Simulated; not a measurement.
ZnO (rock salt, Fm-3m), the unnamed program at the PBEsol level (PAW): ε∞ = 5.45, cell volume 19.39 Å³. Infrared-active transverse modes:

```csv
ω_TO (cm⁻¹),oscillator strength S_xx (e²/amu)
232.1,0.4528
```

Question: Compute the static dielectric constant.

Answer: Each mode adds (4.921e7/V) S/ω²: 21.33. So ε0 = 26.8.

Question: What LO frequency does the Lyddane–Sachs–Teller relation give?

Answer: ω_LO = ω_TO √(ε0/ε∞) = 514 cm⁻¹.

This is a known high-pressure phase of the composition, computed here at zero pressure and temperature. Symmetry was held in the PBEsol relaxation; phonons on a q-mesh show no instability. The volume moved by 16 % from the start of the relaxation.

Potentials: the later of the program's two PAW sets.
